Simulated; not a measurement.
Simulated powder pattern, Cu Kα, λ = 1.54184 Å (kinematic, ideal powder, no thermal factors, no anomalous dispersion; the 30 strongest lines at most, above 1 %, up to 2θ = 90°):

| 2θ (°) | I/Imax (%) |
|---|---|
| 22.35 | 100 |
| 42.51 | 10 |
| 44.59 | 8.6 |
| 45.60 | 8.8 |
| 52.27 | 4.6 |
| 57.53 | 3.1 |
| 70.33 | 1.4 |
| 71.08 | 1.6 |
| 76.32 | 3.9 |
| 80.71 | 6.6 |

The pattern belongs to a structure relaxed with the unnamed program at the HSE06 level (PAW).

Q: Pick the material that matches.
A) LuN, rock salt
B) VN, P4_2/mmc (V on 2c, N on 2e)
C) BN, R3m (B on 3a, N on 3a)
D) GaN, P6_3mc (Pearson symbol hP12)

A: C, BN, R3m (B on 3a, N on 3a)

Q: Give the lattice parameters.

A: a = 2.495 Å, c = 11.936 Å.

The cell is a constructed one: a structure type filled with these elements; the Crystallography Open Database copy checked does not list it. It is not the phase usual at ambient conditions (space group No. 186, 194, 216). The cell was relaxed with HSE06 under the symmetry of its start; its stability against distortions is not shown here. The volume moved by 95 % from the start of the relaxation.

Potentials: the later of the program's two PAW sets.
